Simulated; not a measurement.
# TiCo3 and its competing phases

Level of theory: DFT PBE, scalar-relativistic, plane waves, PAW. Settings: cutoff 420 eV, Γ-centred meshes spaced at most about 0.3 Å⁻¹, and about 0.25 Å⁻¹ or finer for metals (2π included), Gaussian smearing. Spin is collinear.

Formation energies are uncorrected and refer to the elements' standard structures at the same level.

Temperature and zero-point effects are left out. The magnetic state reached may not be the lowest.

The competitors are the elements and 5 reference phases of this chemical system (from databases or known types: Ti2Co, Ti3Co, TiCo, TiCo2, TiCo3), relaxed at the same level; other known phases may be missing.

The candidate was reached from: random cell.

```cif
data_structure
_symmetry_space_group_name_H-M 'P 1'
_symmetry_Int_Tables_number 1
_cell_length_a 4.0826
_cell_length_b 4.0826
_cell_length_c 4.0826
_cell_angle_alpha 109.471
_cell_angle_beta 109.471
_cell_angle_gamma 109.471
_cell_volume 52.38
loop_
_atom_site_label
_atom_site_type_symbol
_atom_site_fract_x
_atom_site_fract_y
_atom_site_fract_z
_atom_site_occupancy
Ti1 Ti 0.00000 0.00000 0.00000 1
Co1 Co 0.00000 0.50000 0.50000 1
Co2 Co 0.50000 0.00000 0.50000 1
Co3 Co 0.50000 0.50000 0.00000 1
```

Question: Is it stable, and against what?

Answer: Not the lowest form: another structure of the same formula lies lower. Its formation energy is 0.431 eV/atom. The lowest competing phase at this composition is this:

```tsv
phase	space group	source	share of atoms	ΔE_f (eV/atom)
TiCo3	Pm-3m (No. 221)	COD	1.0000	-0.261
```

The candidate lies 0.69 eV/atom above this phase. The candidate matches no cell in the subsets of the Crystallography Open Database and the Materials Project at hand. A phase this far over the hull is unlikely to be made. It carries opposed, unequal moments (Ti -0.4, Co +1.1 μB) on the magnetic atoms, averaged by element; signs in the order of the file − + + +.
